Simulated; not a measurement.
**Hf2SiOF2 and its competing phases**

These are results of an electronic-structure code, DFT PBE, scalar-relativistic, plane waves, PAW, not measurements. All cells share a 420 eV cutoff and Γ-centred k meshes spaced at most about 0.3 Å⁻¹ (about 0.25 or finer for metals, 2π included). No spin polarisation.

Formation energies are uncorrected and refer to the elements' standard structures at the same level (F₂, O₂ as molecules).

These are static total energies at zero pressure. These runs have no spin–orbit coupling, which can matter for Hf.

The competitors are the elements and 12 reference phases of this chemical system (from databases or known types, among them Hf2Si, Hf3Si2, Hf5Si3, HfF4, HfO2, HfSi, HfSi2, HfSiO4), relaxed at the same level; some compounds that the Crystallography Open Database lists (SiO3) aren't among them, so the margin is a lower bound.

The candidate was reached from: LaCr2Si2C type (P4/mmm).

Space group P4/mmm (No. 123). a = 4.333 Å, b = 4.333 Å, c = 4.531 Å, α = 90.00°, β = 90.00°, γ = 90.00°
```tsv
atom	site	symmetry	x	y	z
Hf	2e	mmm.	0.0000	0.5000	0.5000
Si	1a	4/mmm	0.0000	0.0000	0.0000
O	1b	4/mmm	0.0000	0.0000	0.5000
F	2h	4mm	0.5000	0.5000	0.7352
```

**Question.** Where does it stand against these competitors?

**Answer.** Not stable. Its formation energy is -1.411 eV/atom. The lowest competing mixture at this composition is this:

```tsv
phase	space group	source	share of atoms	ΔE_f (eV/atom)
HfF4	C2/c (No. 15)	Materials Project	0.4167	-3.710
HfO2	P2_1/c (No. 14)	Materials Project	0.2500	-3.461
HfSi	Pnma (No. 62)	Materials Project	0.3333	-0.813
```

The mixture lies at -2.682 eV/atom, and the candidate lies at least 1.27 eV/atom above it. The candidate matches no cell in the subsets of the Crystallography Open Database and the Materials Project at hand. A phase this far over the hull is unlikely to be made.
